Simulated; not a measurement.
Re:
```cif
data_Re8
_chemical_formula_sum 'Re8'
_space_group_name_H-M_alt 'P 1'
_space_group_IT_number 1
_cell_length_a 2.75138
_cell_length_b 2.75138
_cell_length_c 17.76254
_cell_angle_alpha 90.000
_cell_angle_beta 90.000
_cell_angle_gamma 120.000
loop_
_space_group_symop_operation_xyz
  'x, y, z'
loop_
_atom_site_label
_atom_site_type_symbol
_atom_site_fract_x
_atom_site_fract_y
_atom_site_fract_z
_atom_site_occupancy
Re1 Re 0.00000 0.00000 0.62501 1
Re2 Re 0.33333 0.66667 0.74966 1
Re3 Re 0.00000 0.00000 0.87491 1
Re4 Re 0.33333 0.66667 0.00000 1
Re5 Re 0.00000 0.00000 0.12509 1
Re6 Re 0.33333 0.66667 0.25034 1
Re7 Re 0.00000 0.00000 0.37499 1
Re8 Re 0.66667 0.33333 0.50000 1
```

Relaxed with PBEsol.

**Question.** Decompose the optical modes at the zone centre into irreducible representations, and say which are infrared and Raman allowed.

**Answer.** Point group -6m2: Γ_opt = 3A1' + 4A2'' + 4E' + 3E''. Infrared: A2'', E'. Raman: A1', E', E''.

**Question.** Assign frequencies (DFPT, PBEsol (plane waves, PAW)).

**Answer.** E' 51, E'' 51, E' 86, E'' 87, A1' 103, A2'' 103, E' 108, E'' 109, E' 117, A2'' 126, A2'' 171, A1' 172, A2'' 177, A1' 179 cm⁻¹.

Space group P-6m2. The start of the workflow was typed in or built on a structure type; neither database checked (COD, Materials Project) lists it. It is not the phase usual at ambient conditions (space group No. 194). The cell was relaxed with PBEsol under the symmetry of its start; its stability against distortions is not shown here. The run is not spin-polarised. As this level gives no gap, phonon frequencies hold no LO–TO term and depend on the k-mesh and smearing (Fermi–Dirac, 0.1 eV here). Scalar-relativistic: spin–orbit coupling is off unless named, which matters more the heavier the elements.

Potentials: the earlier of the program's two PAW sets. The files were generated under PBE; for other functionals the program regenerates the frozen cores, and for LDA and PBEsol the local potential too.
